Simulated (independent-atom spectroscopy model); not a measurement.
## Microprobe k-ratios of Li₄H₃ClO₃

Material: Li₄H₃ClO₃, density 1.442 g/cm³ (from a DFT-relaxed cell). k-ratios are calculated against notional pure-element standards by Monte Carlo with 8000 tracks; absorption is included, secondary fluorescence is not, and H to Be give no line. Absorption of lines under 1 keV comes from tables that are poor there, so their k-ratios are uncertain by tens of per cent; lines near an edge of the matrix are ill-defined too.

Beam 5 keV at normal incidence, take-off angle 40°.

```
 line  mass share (%)  k-ratio  k / mass fraction  escaping fraction  mean depth (nm)
Cl Kα            31.0    0.250               0.81               0.99              120
 O Kα            42.0    0.353               0.84               0.80              200
```

Run: 0.19 s of CPU time on 1 thread of Intel(R) Xeon(R) Processor @ 2.60GHz (shared host), peak memory 0.87 GiB. The time includes the standards where they had not yet been cached.
